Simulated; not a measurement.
# ScS₄ and its competing phases

Level of theory: DFT PBE, scalar-relativistic, plane waves, PAW. All cells share a 420 eV cutoff and Γ-centred k meshes spaced about 0.3 Å⁻¹ or finer (0.25 for metals, 2π included). No spin polarisation.

Formation energies are uncorrected and refer to the elements' standard structures at the same level.

All energies are static (0 K, no zero-point motion). No dispersion correction is applied, so the spacing and binding between layers, chains or molecules are poorly described (ScS4 P4/nbm). The reference form of S is held partly by dispersion forces, which this level lacks.

The competitors are the elements and 2 reference phases of this chemical system (from databases or known types: Sc2S3, ScS), relaxed at the same level; other known phases may be missing.

The candidate was reached from: a cell proposed by chemical analogy.

```cif
data_structure
_symmetry_space_group_name_H-M 'P 1'
_symmetry_Int_Tables_number 1
_cell_length_a 5.5681
_cell_length_b 5.5681
_cell_length_c 7.1749
_cell_angle_alpha 90.000
_cell_angle_beta 90.000
_cell_angle_gamma 90.000
_cell_volume 222.45
loop_
_atom_site_label
_atom_site_type_symbol
_atom_site_fract_x
_atom_site_fract_y
_atom_site_fract_z
_atom_site_occupancy
Sc1 Sc 0.50000 0.50000 0.00000 1
Sc2 Sc 0.00000 0.00000 0.00000 1
S1 S 0.86904 0.36904 0.22091 1
S2 S 0.13096 0.63096 0.22091 1
S3 S 0.86904 0.63096 0.77909 1
S4 S 0.13096 0.36904 0.77909 1
S5 S 0.63096 0.13096 0.77909 1
S6 S 0.36904 0.86904 0.77909 1
S7 S 0.36904 0.13096 0.22091 1
S8 S 0.63096 0.86904 0.22091 1
```

Task: Is it stable, and against what?

Result: Not stable. Its formation energy is -0.768 eV/atom. The lowest competing mixture at this composition is this:

```
phase    space group             source  share of atoms  ΔE_f (eV/atom)
    S              -            element          0.5000         -0.0011
Sc2S3  Fddd (No. 70)  Materials Project          0.5000          -1.936
```

The lowest database cell of S (-0.0011) lies slightly below the reference, hence the non-zero entry.

The mixture lies at -0.969 eV/atom, and the candidate lies 0.20 eV/atom above it. The candidate matches no cell in the subsets of the Crystallography Open Database and the Materials Project at hand. A phase this far over the hull is unlikely to be made. It holds S–S pairs (shortest 2.06 Å).
